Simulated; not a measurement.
TiRh:
```cif
data_RhTi
_chemical_formula_sum 'Ti1 Rh1'
_space_group_name_H-M_alt 'P4/mmm'
_space_group_IT_number 123
_space_group_name_Hall '-P 4 2'
_cell_length_a 2.90017
_cell_length_b 2.90017
_cell_length_c 3.34246
_cell_angle_alpha 90.000
_cell_angle_beta 90.000
_cell_angle_gamma 90.000
loop_
_atom_site_label
_atom_site_type_symbol
_atom_site_symmetry_multiplicity
_atom_site_Wyckoff_symbol
_atom_site_fract_x
_atom_site_fract_y
_atom_site_fract_z
_atom_site_occupancy
Ti1 Ti 1 d 0.50000 0.50000 0.50000 1
Rh1 Rh 1 a 0.00000 0.00000 0.00000 1
```

Relaxed with LDA.

### Question
Decompose the optical modes at the zone centre into irreducible representations, and say which are infrared and Raman allowed.

### Answer
Point group 4/mmm: Γ_opt = A2u + Eu. Infrared: A2u, Eu. Raman: none.

### Question
Assign frequencies (DFPT, the unnamed program at the LDA level (PAW)).

### Answer
Eu 191, A2u 202 cm⁻¹.

The first step of the workflow began from a Materials Project structure, measured or hypothetical; the Crystallography Open Database files this formula in space group No. 123, but the cells were not matched. Its standing as an ambient phase is unchecked. The LDA relaxation kept the symmetry of its start; of distortions, only those at the zone centre were tested. No spin polarisation was allowed. As this level gives no gap, phonon frequencies hold no LO–TO term and depend on the k-mesh and smearing (Fermi–Dirac, 0.1 eV here).

Potentials: the later of the program's two PAW sets.
